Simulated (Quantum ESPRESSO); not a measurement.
## How field gradients follow strain in LiHF2 (C2/m)

```yaml
crystal:
  lattice:
    - [2.54750, -1.53490, 0.00000]
    - [2.54750, 1.53490, 0.00000]
    - [-2.52694, 0.00000, 4.20152]
  atoms:
    - { symbol: Li, position: [0.00000, 0.00000, 0.00000] }
    - { symbol: H, position: [0.00000, 0.00000, 0.50000] }
    - { symbol: F, position: [0.20980, 0.20980, 0.75070] }
    - { symbol: F, position: [0.79020, 0.79020, 0.24930] }
```
The cell comes from the Materials Project (a computed structure). It is LiHF2 in C2/m; whether this form has been observed was not checked. Stability against distortions was not tested. Forces on the atoms reach 0.13 eV/Å at this level.

Isotropic strain: all lattice vectors are scaled together, so the volume changes by about three times as much; fractional positions kept.

Method: field gradients by a PBE PAW density (pw.x of a modified build of Quantum ESPRESSO, JTH datasets) with the all-electron reconstruction of Petrilli and co-workers, 30 Ha, k-mesh 9×9×5 through Γ. Values are those of the named site's first atom. Cores are frozen. Against all-electron runs on small test molecules, this scheme's |Vzz| missed by +6 % on Li, −3 to +1 % on H, −6 to +4 % (−29 % in KF) on F. Static lattice: thermal averaging is not included.

Unchanged cell: Vzz H (a.u.) = 0.088, Vzz F (a.u.) = 1.079.

Question: How do these values move along the path (lattice scale factor: 0.98, 0.99, 1.01, 1.02)?

Answer: 
| lattice scale factor | Vzz H (a.u.) | Vzz F (a.u.) |
|---|---|---|
| 0.98 | 0.123 | 1.030 |
| 0.99 | 0.105 | 1.055 |
| 1 | 0.088 | 1.079 |
| 1.01 | 0.072 | 1.103 |
| 1.02 | 0.058 | 1.126 |
